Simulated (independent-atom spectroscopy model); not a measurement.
**LuGa₄Ni: ion backscattering**

Material: LuGa₄Ni, density 8.389 g/cm³ (from a DFT-relaxed cell). Simulated ion backscattering from a thin film (Rutherford cross sections with L'Ecuyer screening, mean atomic weights, no energy loss or resonances); ideal resolution, and atoms about as light as the ion give no peak.

Conditions: 2 MeV ⁴He ions, scattering angle 170°.

| energy (keV) | assignment | relative intensity | kinematic factor | cross section (b/sr) |
| --- | --- | --- | --- | --- |
| 1525 | Ni | 15.6 | 0.7625 | 1.02 |
| 1592 | Ga | 76.6 | 0.7960 | 1.25 |
| 1826 | Lu | 100.0 | 0.9132 | 6.53 |
